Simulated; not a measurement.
# How far is this Sr₂NbO₂ from the hull?

Computed with DFT PBE, scalar-relativistic, plane waves, PAW. All cells share a 420 eV cutoff and Γ-centred k meshes spaced at most about 0.3 Å⁻¹ (about 0.25 or finer for metals, 2π included). No spin polarisation.

Energies over the elements count from the elements' standard structures at the same level (O₂ as a molecule), with no fitted energy shifts.

These are static total energies at zero pressure. In Sr2NbO2 P-3m1 an odd number of electrons in the primitive cell allows no gap without spin; a larger cell or a magnetic state could open one. A magnetic state wasn't ruled out in cells without spin, among them Sr2NbO2 P-3m1.

The competitors are the elements and 22 reference phases of this chemical system (from databases or known types, among them Nb12O29, Nb2O3, Nb2O5, Nb2O7, Nb3O, Nb4O5, NbO, NbO2), relaxed at the same level; some compounds that the Crystallography Open Database lists (Sr5Nb5O16) aren't among them, so the margin is a lower bound.

The candidate was reached from: Cs2PtC2 type (P-3m1).

```
CELL_PARAMETERS angstrom
3.91382 0.00000 0.00000
-1.95691 3.38947 0.00000
0.00000 0.00000 9.62808
ATOMIC_POSITIONS crystal
Sr 0.33333 0.66667 0.28943
Sr 0.66667 0.33333 0.71057
Nb 0.00000 0.00000 0.00000
O 0.00000 0.00000 0.20110
O 0.00000 0.00000 0.79890
```

The lowest competing mixture at this composition:

| phase | space group | source | share of atoms | ΔE_f (eV/atom) |
| --- | --- | --- | --- | --- |
| Nb | - | element | 0.2000 | 0.000 |
| SrO | Fm-3m (No. 225) | COD | 0.8000 | -2.719 |

Task: What are the hull's energy here, the candidate's formation energy and its margin?

Result: The hull lies at -2.175 eV/atom, the weighted sum of the last column. The candidate has -1.672 eV/atom, which is at least 0.50 eV/atom above it. The candidate matches no cell in the subsets of the Crystallography Open Database and the Materials Project at hand. A phase this far over the hull is unlikely to be made.
